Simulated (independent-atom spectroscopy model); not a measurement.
Mg₆Si₇Cu₁₆: ion backscattering

Material: Mg₆Si₇Cu₁₆, density 5.816 g/cm³ (from a DFT-relaxed cell). Calculated for a thin film: kinematic factor at the mean atomic weight, Rutherford cross section in the laboratory frame with L'Ecuyer screening, area = atoms × cross section. Energy loss, isotope splitting and nuclear resonances are left out, resolution is ideal, and atoms about as light as the ion give no peak.

Input settings:

```yaml
task: "rbs"
elements: ["Mg", "Si", "Cu"]
counts: [6, 7, 16]
density: 5.816   # g/cm^3
ion: "He"
ion_energy: 2.0   # MeV
scattering_angle: 170   # deg
```

Conditions: 2 MeV ⁴He ions, scattering angle 170°.

```csv
energy (keV),assignment,relative intensity,kinematic factor,cross section (b/sr)
1034,Mg,6.1,0.5170,0.179
1131,Si,9.9,0.5657,0.247
1557,Cu,100.0,0.7785,1.09
```

Q: How do the shares of the listed intensity compare with the atomic fractions?

A: Cu: 86.2 % of the intensity, 55.2 % of the atoms; Si: 8.5 % of the intensity, 24.1 % of the atoms; Mg: 5.3 % of the intensity, 20.7 % of the atoms. The Rutherford cross section grows roughly as Z².
